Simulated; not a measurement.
The cell whose phonons are given is a generated cell of Sn: the first start was made by placing the elements on the sites of a structure type, and the end was not matched to a known phase here, so it may be hypothetical. Known forms of Sn include space group No. 141, 227.

Phonons of a relaxed structure of Sn by density-functional perturbation theory (low response-accuracy setting, no LO–TO term) at Γ and zone-boundary points with q components 0 or ½ of the primitive reciprocal vectors. Computed with PBE (plane waves to 420 eV, PAW, scalar-relativistic). Γ-centred k-mesh 16×16×16, Fermi–Dirac smearing 0.05 eV. The values are rounded to 5 cm⁻¹; in metals and narrow-gap cells they move by 10 % and more with mesh and smearing.

```
Sn
1.0
    3.26578     0.00000     0.00000
   -1.63289     2.82825     0.00000
    0.00000     0.00000     3.08157
Sn
1
Direct
  0.00000   0.00000   0.00000
```

Space group P6/mmm (No. 191), AFLOW prototype A_hP1_191_a (A_f, as in Sn).

```tsv
q	wavenumbers (cm⁻¹; i marks imaginary)
Γ	0 (×3)
M (½, 0, 0)	20, 30, 105
A (0, 0, ½)	15 (×2), 130
L (½, 0, ½)	20, 85, 120
```

Problem. What do these wavenumbers say about the structure?

Solution. No instability shows at these points (nothing beyond 15i cm⁻¹, the threshold used here). Other wavevectors were not sampled, so this does not prove stability.

No spin polarisation in the result.
